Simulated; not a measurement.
**Energy ranking of AlInF₄ structures**

The calculation used DFT PBE, scalar-relativistic, plane waves, PAW. Settings: cutoff 420 eV, Γ-centred meshes spaced at most about 0.3 Å⁻¹ (2π included), Gaussian smearing. No spin polarisation.

The zero of energy is the elements' standard structures at the same level (F₂ as a molecule); no fitted shifts are applied.

All energies are static (0 K, no zero-point motion). Larger cells and other orderings weren't all tried, so the list isn't exhaustive. Weakly bound directions are ill-defined at this level, which has no dispersion term (Cmmm, C222), and this can change margins and order among such cells. Kohn–Sham gaps at this level usually fall short of measured ones.

Invented guesses were relaxed alike, and ends that match in structure were merged. ΔE counts from the first row. Coordination counts F atoms around Al and In (those within 1.25 times the shortest such distance or 1.15 times the sum of covalent radii; a plus sign parts nearer from farther groups; the shortest distance is added where it is long for a bond).

```csv
#,reached from,type and space group,atoms,Å³/atom,coordination,ΔE (meV/atom),gap on mesh (eV)
1,NbBiO4 type (C2),C2 (No. 5),6,15.2,"Al 6, In 2+4 from 2.5 Å",0,2.86
2,AlAsO4 type (I-4),I-4 (No. 82),6,41.6,"Al 4, In 4 from 2.6 Å",66,4.79
3,random cell,P-43m (No. 215),6,21.5,"Al 4, In 4 from 2.7 Å",70,4.22
4,TaTiO4 type (Cmmm),Cmmm (No. 65),6,16.2,"Al 2+4, In 6 from 2.7 Å",87,0.67
5,RbBH4 type (C222),C222 (No. 21),6,27.1,"Al 4, In 4 from 2.7 Å",95,4.12
```

The lowest: Space group C2 (No. 5), monoclinic, a = 5.221 Å, b = 5.243 Å, c = 6.645 Å, β = 90.2°. Around Al lie 6 F at 1.80–1.85 Å; around In lie 2 F at 2.49 Å and 4 F at 3.08–3.10 Å; F on its first site has 2 Al at 1.85 Å; around F on its second site lie 1 Al at 1.80 Å and 1 In at 2.49 Å. Its energy over the elements is −2.909 eV/atom. Whether it is stable depends on the other phases of the system, which aren't compared here. An observed structure of this formula, if there is one, may be missing.

```
CELL_PARAMETERS angstrom
2.61041 -2.62126 0.00000
2.61041 2.62126 0.00000
-0.02182 0.00000 6.64537
ATOMIC_POSITIONS crystal
Al 0.97928 0.02073 0.00000
In 0.35562 0.64438 0.50000
F 0.48043 0.01834 0.99987
F 0.98164 0.02041 0.27122
F 0.97959 0.01836 0.72878
F 0.98166 0.51957 0.00013
```

The second: Space group I-4 (No. 82), tetragonal, a = 7.142 Å, c = 9.790 Å. Al is surrounded by 4 F at 1.70 Å; around In lie 4 F at 2.64 Å; F is surrounded by 1 Al at 1.70 Å and 1 In at 2.64 Å. Counting F atoms around Al and In, the first has Al 6, In 2+4 from 2.5 Å and the second has Al 4, In 4 from 2.6 Å. Cells relaxed within their symmetry can be saddle points. Some structure types and database cells were kept out of the candidates from the start, so a known form may be missing.
